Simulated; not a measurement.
Task: Ti₂N (anti-anatase, space group No. 141) is relaxed with DFT-PBE with PAW potentials. What lattice parameters of the conventional cell result?

Result: a = 4.146 Å, c = 8.874 Å.

Task: Give the free coordinates with the occupied sites.

Result: In one choice of origin and axes:

| atom | site | symmetry | x | y | z |
|---|---|---|---|---|---|
| Ti | 8e | 2mm. | 0.0000 | 0.0000 | 0.2690 |
| N | 4b | -4m2 | 0.0000 | 0.0000 | 0.5000 |

Task: Is it a metal or does it have a gap at this level?

Result: No gap at this level.

Space group I4_1/amd (anti-anatase). The workflow started from an entry of the Crystallography Open Database (COD), which files this formula under 2 space groups. Whether it is the stable phase at ambient conditions was not checked. Symmetry was held in the PBE relaxation; whether a distortion lowers the energy is not shown. The run is not spin-polarised.

Potentials: the later of the program's two PAW sets.
